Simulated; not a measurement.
A starting guess for SiC:

```yaml
crystal:
  lattice:
    - [0.00000, 2.02500, 2.02500]
    - [2.02500, 0.00000, 2.02500]
    - [2.02500, 2.02500, 0.00000]
  atoms:
    - { symbol: Si, position: [0.00000, 0.00000, 0.00000] }
    - { symbol: C, position: [0.50000, 0.50000, 0.50000] }
```

What pressure does DFT-PBEsol with PAW potentials find here?

-2.9 GPa.

Cell and atoms are relaxed under the start's symmetry. What changes?

The volume shrinks by 1.2 % and the energy changes by -1 meV/atom; space group Fm-3m. Structure at the end of this first relaxation, on a 10×10×10 k-mesh:
```yaml
crystal:
  lattice:
    - [0.00000, 2.01667, 2.01667]
    - [2.01667, 0.00000, 2.01667]
    - [2.01667, 2.01667, 0.00000]
  atoms:
    - { symbol: Si, position: [0.00000, 0.00000, 0.00000] }
    - { symbol: C, position: [0.50000, 0.50000, 0.50000] }
```

This is the rocksalt structure, a known high-pressure phase of SiC, computed here at zero pressure and temperature. Symmetry was held in the PBEsol relaxation; whether a distortion lowers the energy is not shown. Its formation energy is positive at this level, so it is not the ground state at zero pressure, where SiC takes tetrahedrally bonded structures such as zincblende.

Potentials: the earlier of the program's two PAW sets. The files were generated under PBE; for other functionals the program regenerates the frozen cores, and for LDA and PBEsol the local potential too.
